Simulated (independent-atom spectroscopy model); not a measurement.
**Ion backscattering of NdMnO₃**

Material: NdMnO₃, density 6.968 g/cm³ (from a DFT-relaxed cell). Calculated for a thin film: kinematic factor at the mean atomic weight, Rutherford cross section in the laboratory frame with L'Ecuyer screening, area = atoms × cross section. Energy loss, isotope splitting and nuclear resonances are left out, resolution is ideal, and atoms about as light as the ion give no peak.

Conditions: 1.5 MeV ⁴He ions, scattering angle 160°.

```csv
energy (keV),assignment,relative intensity,kinematic factor,cross section (b/sr)
556,O,4.8,0.3708,0.139
1130,Mn,17.4,0.7534,1.51
1347,Nd,100.0,0.8979,8.67
```

Question: How do the shares of the listed intensity compare with the atomic fractions?

Answer: Nd: 81.8 % of the intensity, 20.0 % of the atoms; Mn: 14.2 % of the intensity, 20.0 % of the atoms; O: 3.9 % of the intensity, 60.0 % of the atoms. The Rutherford cross section grows roughly as Z².
